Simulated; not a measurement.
This input for RaGe₃ in the TiAl3-type structure was spoiled on purpose:

```yaml
crystal:
  lattice:
    - [-2.4157270588, 2.4157270588, 4.6210626965]
    - [2.4157270588, -2.4157270588, 4.6210626965]
    - [2.4157270588, 2.4157270588, -4.6210626965]
  atoms:
    - { symbol: Ra, position: [0.0, 0.0, 0.0] }
    - { symbol: Ge, position: [0.5, 0.5, 0.0] }
    - { symbol: Ge, position: [0.75, 0.25, 0.5] }
    - { symbol: Ge, position: [0.25, 0.75, 0.5] }
basis:
  ecutwfc: 600
  ecutrho_ratio: 5
kpoints:
  mp_grid: { grid: [10, 10, 10] }
hamiltonian:
  xc: pbe
scf:
  max_iter: 50
output:
  forces: true
  stress: true
```

Launched as:
```sh
dft run input.yaml --threads 2 --pin off --max-ram 3072MiB --backend cpu --events-out ev --progress --plain --runs-dir out
```

Question: What is wrong with it?

Answer: No occupation method. Against the sound input: scf.occupations: {"method": "gaussian", "width": 0.05} → null (the cap on iterations is only a precaution).

What the program printed:

```
Error: YAML parse error: `scf.occupations.method` is required: fixed only where the cell keeps a band gap throughout the run, explicit beside scf.occupations.values (under evaluate: without them), else a smearing such as fermi_dirac (scf.occupations.width is optional; its entry in the input reference gives the default)
```

The input was refused before any iteration. Cost: 0.02 s on 2 threads of Arm Neoverse V1 (shared host), peak memory 0.022 GiB. The run before the change (PBE, 600 eV, 10×10×10 mesh) gave:

| run | P (GPa) | gap on the mesh (eV) | cell moment (μB) | largest force component (eV/Å) |
| --- | --- | --- | --- | --- |
| sound | 0.0 | metal | – | 0.000 |

The cell came from substitution into a structure type; whether the compound takes it is for experiment to say.

Of that run: A displaced or strained copy of the relaxed cell lay 1.1 meV/atom lower, so the structure isn't a true minimum at this level, unless the mesh, which matters in a metal, makes it so.
